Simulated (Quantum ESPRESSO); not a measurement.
## Electric field gradients in CaMgCl4 (changed cell)

```
CELL_PARAMETERS angstrom
      6.24974     0.02740     0.00000
      0.02740     6.24974     0.00000
      0.00000     0.00000     3.95870
ATOMIC_POSITIONS crystal
  Mg 0.50000 0.50000 0.50000
  Ca 0.00000 0.00000 0.00000
  Cl 0.68563 0.68563 0.00000
  Cl 0.31437 0.31437 0.00000
  Cl 0.78882 0.21118 0.50000
  Cl 0.21118 0.78882 0.50000
```
The cell was made here from a computed Materials Project entry: one of 2 Ca replaced by Mg, cell and atoms relaxed (PBE without dispersion, pw.x of a modified build of Quantum ESPRESSO, symmetry kept). The parent is CaCl2 in P4₂/mnm; whether this form has been observed was not checked. The swapped cell is a model, not a known phase. Stability against distortions was not tested.

Computed: field gradients by a PBE PAW density (pw.x of Quantum ESPRESSO, JTH datasets) with the all-electron reconstruction of Petrilli and co-workers, 25 Ha, k-mesh 4×4×6 through Γ.

```json
[
 {"site": "Mg (atom 1)", "site symmetry": "mmm", "Vzz (a.u.)": "0.050", "η_Q": "0.78", "∣C_Q∣ (MHz)": "2.32 (²⁵Mg)"},
 {"site": "Ca (atom 2)", "site symmetry": "mmm", "Vzz (a.u.)": "0.094", "η_Q": "0.19", "∣C_Q∣ (MHz)": "0.90 (⁴³Ca)"},
 {"site": "Cl1 (atoms 3, 4)", "site symmetry": "m2m", "Vzz (a.u.)": "-0.857", "η_Q": "0.16", "∣C_Q∣ (MHz)": "16.5 (³⁵Cl)"},
 {"site": "Cl2 (atoms 5, 6)", "site symmetry": "2mm", "Vzz (a.u.)": "0.726", "η_Q": "0.77", "∣C_Q∣ (MHz)": "13.9 (³⁵Cl)"}
]
```

Quadrupole moments taken as inputs (sizes, barn, from the tables of PySCF and pymatgen): ²⁵Mg 0.199, ⁴³Ca 0.0408, ³⁵Cl 0.0817.

Convention: |Vzz| is the largest principal value, η_Q = (Vxx − Vyy)/Vzz, |C_Q| = |eQVzz/h|. Cores are frozen. Against all-electron runs on small test molecules, this scheme's |Vzz| missed by −3 to −9 % on Cl. Mg, Ca had no test against all-electron runs. Static lattice: thermal averaging is not included.
